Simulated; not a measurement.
K₃BrO:
```
K3BrO
1.0
    5.19101     0.00000     0.00000
    0.00000     5.19101     0.00000
    0.00000     0.00000     5.19101
K Br O
3 1 1
Direct
  0.00000   0.00000   0.50000
  0.50000   0.00000   0.00000
  0.00000   0.50000   0.00000
  0.50000   0.50000   0.50000
  0.00000   0.00000   0.00000
```

DFT-r²SCAN with PAW potentials gives a gap of 1.36 eV without spin–orbit coupling, maximum at Γ, minimum at Γ.

Problem. What happens when spin–orbit coupling is switched on?

Solution. The gap hardly moves, to 1.36 eV; maximum at Γ, minimum at Γ.

Problem. How large is the spin–orbit splitting of the valence top at Γ?

Solution. The fourfold level lies 0.02 eV above the split-off pair.

Problem. Give the electron effective mass with spin–orbit coupling.

Solution. 0.39 mₑ (isotropic).

Problem. Give the hole effective mass with spin–orbit coupling, band 1 of 2 at the edge.

Solution. 4.5 along [100], 2.2 along [110], 1.7 along [111] (mₑ).

Problem. Give the hole effective mass with spin–orbit coupling, band 2 of 2 at the edge.

Solution. 0.79 along [100], 0.95 along [110], 1.1 along [111] (mₑ).

Space group Pm-3m (anti-perovskite). The workflow started from a Materials Project entry (that database holds measured and hypothetical structures alike); the Crystallography Open Database copy checked does not list it. Its standing as an ambient phase is unchecked. Symmetry was held in the r²SCAN relaxation; its stability against distortions is not shown here.

Potentials: the later of the program's two PAW sets.
